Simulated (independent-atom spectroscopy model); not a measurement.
Calculated: angle-resolved photoelectron peak ratio of a uniform film on a substrate, with effective attenuation lengths from TPP-2M inelastic mean free paths (nominal band gaps) corrected for elastic scattering by the single-scattering albedo, Dirac-Hartree-Slater cross sections, magic-angle geometry in the dipole approximation. Angles are from the surface normal. Film SrTiO₃ (4.77 g/cm³) on Si (2.33 g/cm³), photon energy 1486.7 eV, peaks O 1s (film) and Si 2s (substrate).

Attenuation lengths: 1.63 nm for the film peak in the film, 2.18 nm for the substrate peak in the film and 2.75 nm in the substrate.

Problem. The model is R = R∞·[1 − exp(−d/(L_f cos θ))]/exp(−d/(L_s cos θ)), with L_f and L_s the lengths of the film and substrate peaks in the film, and R∞ = 1.702 the ratio of the two bulk signals. How thick is the film?

| emission angle (°) | film/substrate ratio |
| --- | --- |
| 0 | 10.8 |
| 10 | 11.2 |
| 20 | 12.4 |
| 30 | 15.0 |
| 40 | 20.4 |
| 45 | 25.4 |
| 50 | 33.7 |
| 55 | 48.7 |

Solution. d = 4.2 nm. At normal emission 1 − exp(−d/L_f) = 0.924 and exp(−d/L_s) = 0.145, which gives R ≈ 10.8.
